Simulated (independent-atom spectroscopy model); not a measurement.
Simulated characterisation of Co₂NiSe₄

Density 7.066 g/cm³ (from a DFT-relaxed cell); formula mass 492 g/mol; mass fractions Co 23.9 %, Ni 11.9 %, Se 64.1 %.

**Photoelectron survey.** Simulated without chemical shifts from Dirac-Slater cross sections, dipole angular factors and TPP-2M paths; analyser transmission is flat. The TPP-2M gap parameter is set to 0, which shortens the paths if the solid is an insulator. At this photon energy non-dipole terms are ignored and TPP-2M is extrapolated. Listed are full shells bound by more than 14 eV, with kinetic energy above 150 eV and area above 1 % of the strongest (a doublet is listed only if both partners pass the cuts on binding and kinetic energy, and then whole if its stronger partner passes 1 %); Auger lines and the 2s levels of N, O and F are left out, and shallow levels are bands in real solids.

Conditions: photon energy 9251.7 eV, 90° between source and analyser.

```tsv
binding energy (eV)	assignment	relative intensity
58.9	Co 3p3/2	1.2
59.9	Co 3p1/2	0.68
101.0	Co 3s	4.1
110.8	Ni 3s	2.3
160.7	Se 3p3/2	9.3
166.5	Se 3p1/2	5.2
229.6	Se 3s	18.1
778.1	Co 2p3/2	9.0
793.2	Co 2p1/2	4.9
852.7	Ni 2p3/2	5.5
870.0	Ni 2p1/2	3.0
925.1	Co 2s	26.4
1008.6	Ni 2s	14.7
1433.9	Se 2p3/2	59.3
1474.3	Se 2p1/2	32.8
1652.0	Se 2s	100.0
7709.0	Co 1s	92.7
8333.0	Ni 1s	35.1
```

**X-ray optical constants.** Computed refractive index n = 1 − δ + iβ (Henke tables, independent atoms, no near-edge structure). The attenuation length counts photoabsorption alone, and no critical angle is given where β exceeds 0.3 δ.

```
hν (eV)          δ          β  attenuation length (μm)  critical angle (°)
    356  6.528e-03  3.268e-03                   0.0848                   –
  524.9  3.278e-03  1.050e-03                    0.179                   –
   1100  8.190e-04  2.602e-04                    0.345                   –
 2984.3  1.456e-04  2.259e-05                     1.46               0.978
   3460  1.084e-04  1.314e-05                     2.17               0.844
 5414.7  4.357e-05  2.497e-06                     7.30               0.535
   6030  3.490e-05  1.670e-06                     9.80               0.479
 8047.8  1.905e-05  1.138e-06                     10.8               0.354
```

The total electron density is 1.88 per Å³.

**Electron-excited X-ray lines.** Simulated for a thin foil from relativistic binary-encounter-Bethe cross sections with tabulated yields, Coster-Kronig feeding and branching; no absorption or detector response. Only a fixed set of main lines is modelled (Kα, Kβ; from Sc Lℓ, Lη, Lα, Lβ1-4,6,15, Lγ1-3; from Gd Mα and Mβ, which are rough), and Siegbahn partners within 80 eV are merged at their weighted mean. Lines under 0.5 % are left out.

Conditions: 300 keV beam, spectrum up to 10 keV.

```
energy (keV)  assignment  relative intensity
       0.678       Co Lℓ                 3.6
       0.693       Co Lη                0.95
       0.743       Ni Lℓ                 1.7
       0.776    Co Lα1,2                40.6
       0.791      Co Lβ1                11.6
       0.851    Ni Lα1,2                22.3
       0.866    Co Lβ3,4                 2.3
       0.868      Ni Lβ1                 6.1
       0.940    Ni Lβ3,4                 1.2
       1.204       Se Lℓ                 4.5
       1.245       Se Lη                 1.7
       1.379    Se Lα1,2               100.0
       1.419      Se Lβ1                42.8
       1.490    Se Lβ3,4                 5.9
       6.925    Co Kα1,2                51.5
       7.472    Ni Kα1,2                25.3
       7.649    Co Kβ1,3                 7.0
       8.265    Ni Kβ1,3                 3.4
```

**X-ray fluorescence.** Calculated with the Sherman equation for a thick sample under monochromatic light: primary fluorescence only, ideal detector. Only a fixed set of main lines is modelled (Kα, Kβ; from Sc Lℓ, Lη, Lα, Lβ1-4,6,15, Lγ1-3; from Gd Mα and Mβ, which are rough), and Siegbahn partners within 80 eV are merged at their weighted mean. Lines under 1 keV or 0.3 % are left out.

Conditions: 15 keV photons, incidence 90°, take-off 30° from the surface.

| energy (keV) | assignment | relative intensity | depth (μm) |
| --- | --- | --- | --- |
| 6.925 | Co Kα1,2 | 12.1 | 4.9 |
| 7.472 | Ni Kα1,2 | 8.5 | 5.6 |
| 7.649 | Co Kβ1,3 | 2.0 | 5.8 |
| 8.265 | Ni Kβ1,3 | 0.87 | 4.2 |
| 11.208 | Se Kα1,2 | 100.0 | 6.1 |
| 12.494 | Se Kβ1,3 | 17.8 | 7.2 |
| 12.652 | Se Kβ2 | 0.99 | 7.3 |

The depth is the 1/e sampling depth of each line in this geometry.
